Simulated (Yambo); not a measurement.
Yambo run on Ge3Te2Se (space group P-3m1, No. 164). The wavefunctions are PBE (stringent potentials; Quantum ESPRESSO, PseudoDojo norm-conserving, 124 Ry, scalar-relativistic) ones on a 3×3×1 mesh (69 occupied bands); a = b = 4.098 Å, c = 10.057 Å, α = β = 90.00°, γ = 120.00°.

Yambo input:

```
rim_cut
HF_and_locXC
RandQpts= 1000000
RandGvec= 1 Ry
EXXRLvcs= 124 Ry
VXCRLvcs= 496 Ry
% QPkrange
 1 | 1 | 69 | 70 |
 3 | 3 | 69 | 70 |
%
```

k points by index: 1 = Γ, 3 = K.

The o-*.hf file then holds:

```
#    K-point    Band    Eo [eV]    Ehf [eV]    Vxc [eV]    Vnlxc [eV]
#
    1    69    0.000000    -0.612188    -13.90469    -14.51688
    1    70    1.483788    4.971591    -11.99206    -8.504258
    3    69    -1.843515    -3.163115    -12.57350    -13.89310
    3    70    2.772083    6.508297    -13.23488    -9.498670
```
Exchange alone, without screening.

Spin-orbit coupling is not included.

Geometry relaxed with PBEsol.

The structure is a Materials Project entry; no match was found in the copy of COD used, and its stability was not checked.
